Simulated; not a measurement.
BaSn2 in space group P-3m1 (No. 164; Ba on 1b, Sn on 2d) is relaxed with plane-wave PAW PBE. What lattice parameters of the conventional cell result?

a = 4.754 Å, c = 5.579 Å.

Give the free coordinates with the occupied sites.

In one choice of origin and axes:

```
atom  site  symmetry       x       y       z
----  ----  --------  ------  ------  ------
Ba      1b      -3m.  0.0000  0.0000  0.5000
Sn      2d       3m.  0.3333  0.6667  0.1048
```

The workflow started from a Materials Project entry (that database holds measured and hypothetical structures alike); the Crystallography Open Database files this formula in space group No. 164, but the cells were not matched. Whether it is the stable phase at ambient conditions was not checked. Symmetry was held in the PBE relaxation; whether a distortion lowers the energy is not shown. Axis ratios of metals converge slowly with the k-mesh, so a and c are less sure than the volume. Spin–orbit coupling is left out wherever it is not named.

Potentials: the later of the program's two PAW sets.
